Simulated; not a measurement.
BeSnN₂:
Space group Pna2₁ (No. 33); a = 5.5009 Å, b = 6.2355 Å, c = 5.1009 Å, α = β = γ = 90.00°

```tsv
atom	site	symmetry	x	y	z
Sn	4a	1	0.3964	0.1223	0.4964
Be	4a	1	0.0748	0.1244	0.9996
N	4a	1	0.1032	0.6472	0.4036
N	4a	1	0.0528	0.1015	0.3464
```

Relaxed at zero pressure with plane-wave PAW r²SCAN.

Q: The volume is raised by 3 % and shape and atoms relax at that volume. What pressure results, and how do the axes share the change?

A: -4.7 GPa; a 1.0 %, b 1.0 %, c 0.9 %; the energy rises by 5 meV/atom.

Q: The gap sampled on the k-mesh is 1.79 eV before. And after?

A: 1.71 eV.

Q: Give the new structure.

A: 
Space group Pna2₁ (No. 33); a = 5.5575 Å, b = 6.2977 Å, c = 5.1490 Å, α = β = γ = 90.00°

```csv
atom,site,symmetry,x,y,z
Sn,4a,1,0.3976,0.1228,0.4963
Be,4a,1,0.0744,0.1242,0.9997
N,4a,1,0.1021,0.6463,0.4023
N,4a,1,0.0546,0.1021,0.3478
```

The phase is kept; no other phase was compared at this pressure.

Space group Pna2_1. The start of the workflow was typed in or built on a structure type; neither database checked (COD, Materials Project) lists it. Its standing as an ambient phase is unchecked. The r²SCAN relaxation kept the symmetry of its start; its stability against distortions is not shown here. Scalar-relativistic: spin–orbit coupling is off unless named, which matters more the heavier the elements.

Potentials: the earlier of the program's two PAW sets. The files were generated under PBE; for other functionals the program regenerates the frozen cores, and for LDA and PBEsol the local potential too.
